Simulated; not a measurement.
CS2 on a (110) slab of GaAs (F-43m (No. 216)), 4 planes, outer planes GaAs (top) and GaAs (bottom), 1 a cell of 45.6 Å², relaxed and still whole (its atoms last):

```
CELL_PARAMETERS angstrom
8.02671 0.00000 0.00000
0.00000 5.67574 0.00000
0.00000 0.00000 24.02003
ATOMIC_POSITIONS crystal
Ga 0.25000 0.50000 0.33306
Ga 0.75000 0.50000 0.33306
As 0.50000 0.25000 0.33306
As 0.00000 0.25000 0.33306
Ga 0.50000 0.00000 0.41660
Ga 0.00000 0.00000 0.41660
As 0.75000 0.75000 0.41660
As 0.25000 0.75000 0.41660
Ga 0.74973 0.50826 0.50586
Ga 0.25046 0.49924 0.50375
As 0.99828 0.25512 0.50078
As 0.50188 0.25413 0.50059
Ga 0.00049 0.94230 0.56948
Ga 0.49878 0.94584 0.57077
As 0.24957 0.71844 0.59159
As 0.75001 0.72468 0.59614
S 0.47312 0.23371 0.66998
C 0.27922 0.22585 0.67747
S 0.08525 0.21399 0.68092
```

The calculation used DFT PBE+D3(BJ), scalar-relativistic, plane waves, PAW. Cutoff 420 eV; k points 2×3×1 on the computed 19-atom cell (Γ-centred); Gaussian smearing, width 0.05 eV; no spin polarisation. The cell repeats along c with a dipole correction in the vacuum.

It binds with 0.59 eV a molecule against the clean slab and the free molecule (no zero-point or thermal terms); its shortest contact is S–Ga 2.90 Å. Take first-order desorption with no barrier to adsorption, no reaction on the face and an assumed prefactor of 10^13 s⁻¹.

Problem. How long does a molecule stay at 300 K?

Solution. τ = ν⁻¹·exp(E/k_BT) with k_BT = 0.0259 eV: E/k_BT = 22.8, so τ ≈ 8×10^-4 s. At about one hit a site a second (10⁻⁶ mbar) the coverage is near τ × 1 s⁻¹, so a layer needs roughly 1×10^-3 mbar.

Problem. Where does its peak lie in a desorption experiment heated at 2 K/s?

Solution. The peak obeys E/(k_B·T_p²) = (ν/β)·exp(−E/k_BT_p). Solving gives T_p ≈ 220 K (E/k_BT_p = 31.2). An error of 0.1 eV in E moves it by about 37 K, and larger molecules have larger prefactors, which lowers it.

Problem. Is this physisorption or chemisorption?

Solution. The tightest contact, S–Ga 2.90 Å, is 1.28 times the sum of covalent radii, and deformation and lateral interaction add up to +0.01 eV; about 0.05 e cross the plane between them. It lies between the two: closer or more distorted than a van der Waals contact, longer than a covalent bond.

The clean reference is an ideal cut relaxed in this small cell. 

Wall-clock times, where recorded: PBE+D3(BJ) cell relaxation (2 atoms), 5.2 s; PBE+D3(BJ) single point (3 runs, 3 to 19 atoms), 2.7 to 27 s each; PBE+D3(BJ) relaxation (5 runs, 3 to 19 atoms), 13 s to 18 min each. They ran on 4 threads of various Arm Neoverse and Intel Xeon processors. Launch command of the longest: `dft run input.yaml --threads 4 --pin off --max-ram 10240MiB --backend cpu --events-out ev --progress --plain --runs-dir out`. The times give a sense of scale, and aren't a controlled comparison. The hosts were shared, so the times are rough. The program was a development build.
